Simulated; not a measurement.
PtS:
```
CELL_PARAMETERS angstrom
      3.47541     0.00000     0.00000
      0.00000     3.47541     0.00000
      0.00000     0.00000     6.06679
ATOMIC_POSITIONS crystal
  Pt 0.50000 0.00000 0.50000
  Pt 0.00000 0.50000 0.00000
  S  0.00000 0.00000 0.75000
  S  0.00000 0.00000 0.25000
```

Relaxed with PBEsol. Independent-particle spectrum: no excitons, no local fields, no scissors shift; 0.1 eV broadening; ε₁ of the summed bands alone.

**Question.** Tabulate the dielectric function from DFT-PBEsol with PAW potentials.

**Answer.** 

| E (eV) | ε₁ xx | ε₂ xx | ε₁ zz | ε₂ zz |
|---|---|---|---|---|
| 0.0 | 13.76 | 0.00 | 19.73 | 0.00 |
| 0.4 | 14.04 | 0.00 | 20.42 | 0.00 |
| 0.8 | 14.91 | 0.19 | 22.55 | 0.88 |
| 1.2 | 17.24 | 0.94 | 29.77 | 5.56 |
| 1.6 | 19.49 | 3.31 | 24.10 | 14.68 |
| 2.0 | 20.12 | 10.32 | 18.04 | 16.84 |
| 2.4 | 14.91 | 17.47 | 16.89 | 21.39 |
| 2.8 | 10.27 | 16.87 | 6.47 | 23.00 |
| 3.2 | 5.06 | 13.52 | 2.75 | 18.60 |
| 3.6 | 4.02 | 13.52 | 0.14 | 15.07 |
| 4.0 | 0.01 | 10.85 | -1.46 | 11.24 |
| 4.4 | 0.65 | 7.85 | -0.15 | 8.08 |
| 4.8 | 1.02 | 6.34 | 1.53 | 6.76 |
| 5.2 | 2.19 | 5.47 | 4.17 | 6.90 |
| 5.6 | 3.63 | 6.12 | 4.91 | 8.91 |
| 6.0 | 3.23 | 7.36 | 0.14 | 12.08 |
| 6.4 | 2.71 | 8.64 | -0.29 | 7.89 |
| 6.8 | -0.63 | 7.35 | 1.03 | 8.76 |
| 7.2 | -0.89 | 5.65 | -0.99 | 9.17 |
| 7.6 | -0.04 | 4.67 | -2.27 | 8.31 |
| 8.0 | 0.70 | 4.03 | -2.93 | 5.90 |
| 8.4 | 0.33 | 4.90 | -2.10 | 4.64 |
| 8.8 | 1.04 | 4.40 | -1.42 | 4.64 |
| 9.2 | 0.89 | 5.22 | -1.48 | 4.45 |
| 9.6 | -0.20 | 4.92 | -1.16 | 3.90 |
| 10.0 | -0.45 | 4.43 | -0.74 | 4.18 |
| 10.4 | -0.73 | 4.29 | -1.10 | 4.44 |
| 10.8 | -0.43 | 3.03 | -1.15 | 4.69 |
| 11.2 | 0.51 | 3.20 | -2.75 | 3.24 |
| 11.6 | 0.27 | 4.01 | -1.66 | 2.58 |
| 12.0 | -0.22 | 3.80 | -1.07 | 2.54 |

**Question.** From ε at 0.8 eV (xx: 14.91 + 0.19i), find n, k, the normal reflectivity and the absorption coefficient.

**Answer.** n = 3.86, k = 0.025, R = 35 %, α = 2kE/ħc = 2000 cm⁻¹.

With all bands, ε∞ without local fields is 14.0 (xx = yy), 19.9 (zz). DFPT, with local fields, gives 12.9 (xx = yy), 19.2 (zz).

Space group P4_2/mmc. The first step of the workflow began from a Materials Project structure, measured or hypothetical; the Crystallography Open Database files this formula in space group No. 131, but the cells were not matched. Whether it is the stable phase at ambient conditions was not checked. The PBEsol relaxation kept the symmetry of its start; its stability against distortions is not shown here. The run is not spin-polarised. Scalar-relativistic: spin–orbit coupling is off unless named, which matters more the heavier the elements.

Potentials: the later of the program's two PAW sets.
